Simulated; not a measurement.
TiO$_{2}$ (anatase)

```xyz
6
Lattice="-1.8849 1.8849 4.7761 1.8849 -1.8849 4.7761 1.8849 1.8849 -4.7761" Properties=species:S:1:pos:R:3 pbc="T T T"
Ti     0.0000     1.8849     2.3880
Ti     0.0000     0.0000     0.0000
O      0.0000     1.8849     4.3703
O      0.0000     0.0000     7.5699
O      0.0000     1.8849     0.4058
O      0.0000     0.0000     1.9823
```

The slice is a (100) plane (indices of the conventional cell) through the point (0.542, 0.043, 0.500) (fractional), spanned by u = [101] and v = [110] in vectors of this cell: u (3.77 Å) and v (9.55 Å, at 90° to u). It covers one period; positions are fractions (u, v).

The numbers are results of PBEsol (plane waves to 420 eV, PAW, scalar-relativistic), not measurements. k mesh 12×12×12. Inside the PAW spheres the values are not all-electron values, and peaks at nuclei hang on which shells count as valence. The relaxation of TiO2 began in C2/c and ended in this group. TiO2 is run without spin polarisation. TiO2 was relaxed with its symmetry unable to fall.

Task: Around which element is the density of the highest valence band (whole band, smooth part) largest on this plane?

Result: O. Mean over a disc round each atom, of radius 0.45 times the shortest bond: O 0.103, Ti 0.004 e/Å³.

Task: Around which element is the density of the lowest conduction band (whole band as if filled, smooth part) largest on this plane?

Result: Ti. Mean over a disc round each atom, of radius 0.45 times the shortest bond: Ti 0.056, O 0.009 e/Å³.

Task: Predict the map of the density of the lowest conduction band (whole band as if filled, smooth part) on the slice.

Result: 
```
|00110110|
|00281820|
|00010100|
|00011100|
|00010100|
|00000000|
|00000000|
|00000000|
|00000000|
|00000000|
|00000000|
|11000001|
|10000000|
|03100013|
|09200029|
|02000002|
|18101018|
|01001001|
|10020200|
|00190910|
```
Scale: ten equal steps from 0.000 (start of '0') to 0.119 (end of '9'), in the order '0123456789'. Values: density of the lowest conduction band (whole band as if filled, smooth part) in e/Å³. The map has 8 points along u (one character each, u = 0 at the left) and 20 along v (v = 0 in the bottom row).
